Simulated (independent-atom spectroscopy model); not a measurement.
# Er₅Si₃C: X-ray fluorescence

Material: Er₅Si₃C, density 8.079 g/cm³ (from a DFT-relaxed cell). Calculated with the Sherman equation for a thick sample under monochromatic light: primary fluorescence only, ideal detector. Only a fixed set of main lines is modelled (Kα, Kβ; from Sc Lℓ, Lη, Lα, Lβ1-4,6,15, Lγ1-3; from Gd Mα and Mβ, which are rough), and Siegbahn partners within 80 eV are merged at their weighted mean. Lines under 1 keV or 0.3 % are left out.

Conditions: 59.54 keV photons, incidence 60°, take-off 40° from the surface.

```
energy (keV)  assignment  relative intensity  depth (μm)
       6.944    Er Lα1,2                 1.5         4.2
       7.811      Er Lβ1                 1.2         5.6
       8.189   Er Lβ2,15                0.39         6.3
      48.221      Er Kα2                55.4          57
      49.128      Er Kα1               100.0          58
      55.480      Er Kβ3                11.8          64
      55.674      Er Kβ1                22.9          64
      57.150      Er Kβ2                 8.1          65
```

The depth is the 1/e sampling depth of each line in this geometry.

No peak is listed for Si, C: its lines are not excited, lie outside the range or fall under the cut.
